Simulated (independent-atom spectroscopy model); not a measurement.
**Electron-excited X-ray lines of LiNbZnO₄**

Material: LiNbZnO₄, density 4.7 g/cm³ (from a DFT-relaxed cell). Calculated thin-foil intensities (RBEB ionisation, xraylib yields and rates) for an ideal detector. Only a fixed set of main lines is modelled (Kα, Kβ; from Sc Lℓ, Lη, Lα, Lβ1-4,6,15, Lγ1-3; from Gd Mα and Mβ, which are rough), and Siegbahn partners within 80 eV are merged at their weighted mean. Lines under 0.5 % are left out.

Conditions: 80 keV beam, spectrum up to 20 keV.

```
energy (keV)  assignment  relative intensity
       0.525     O Kα1,2               100.0
       0.884       Zn Lℓ                 2.6
       0.907       Zn Lη                0.93
       1.012    Zn Lα1,2                46.6
       1.035      Zn Lβ1                18.1
       1.107    Zn Lβ3,4                 2.4
       1.902       Nb Lℓ                 1.9
       1.996       Nb Lη                0.55
       2.166    Nb Lα1,2                49.3
       2.257      Nb Lβ1                17.7
       2.329    Nb Lβ3,4                 4.0
       2.367   Nb Lβ2,15                 1.2
       2.664    Nb Lγ2,3                0.60
       8.631    Zn Kα1,2                35.2
       9.572    Zn Kβ1,3                 4.8
      16.521      Nb Kα2                 5.6
      16.615      Nb Kα1                10.6
      18.617    Nb Kβ1,3                 2.7
```

No peak is listed for Li: its lines are not excited, lie outside the range or fall under the cut.
